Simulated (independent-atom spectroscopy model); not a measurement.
# X-ray reflectivity of CeO₂ / Al₂O₃

Simulated: specular X-ray reflectivity by Parratt recursion with Névot-Croce roughness and Henke factors; no beam divergence or background; θ is the grazing angle of incidence, not 2θ. Photon energy 10000 eV; layers from the top.

| layer | density (g/cm³) | thickness (nm) | roughness of its top (nm) |
| --- | --- | --- | --- |
| CeO₂ | 6.15 | 3.2 | 0.7 |
| Al₂O₃ | 3.95 | substrate | 0.52 |

(θ (°), log₁₀ R): (0.100, -0.03), (0.150, -0.05), (0.200, -0.08), (0.250, -0.71), (0.300, -1.19), (0.350, -1.49), (0.400, -1.72), (0.450, -1.93), (0.500, -2.12), (0.550, -2.30), (0.600, -2.49), (0.650, -2.67), (0.700, -2.86), (0.750, -3.05), (0.800, -3.26), (0.850, -3.47), (0.900, -3.70), (0.950, -3.94), (1.000, -4.20), (1.050, -4.48), (1.100, -4.77), (1.150, -5.03), (1.200, -5.23), (1.250, -5.32), (1.300, -5.35), (1.350, -5.35), (1.400, -5.36), (1.450, -5.38), (1.500, -5.43), (1.550, -5.50), (1.600, -5.59), (1.650, -5.70), (1.700, -5.82), (1.750, -5.96), (1.800, -6.12), (1.850, -6.30), (1.900, -6.50), (1.950, -6.73), (2.000, -6.98), (2.050, -7.26), (2.100, -7.59), (2.150, -7.96), (2.200, -8.37), (2.250, -8.70), (2.300, -8.74), (2.350, -8.64), (2.400, -8.55), (2.450, -8.51), (2.500, -8.51), (2.550, -8.55)

The reflectivity stays below one half from 0.25° on. Away from its ends the grid shows 1 minimum deeper than 0.02 in log₁₀ R, and log₁₀ R is -8.5 at 2.55°.
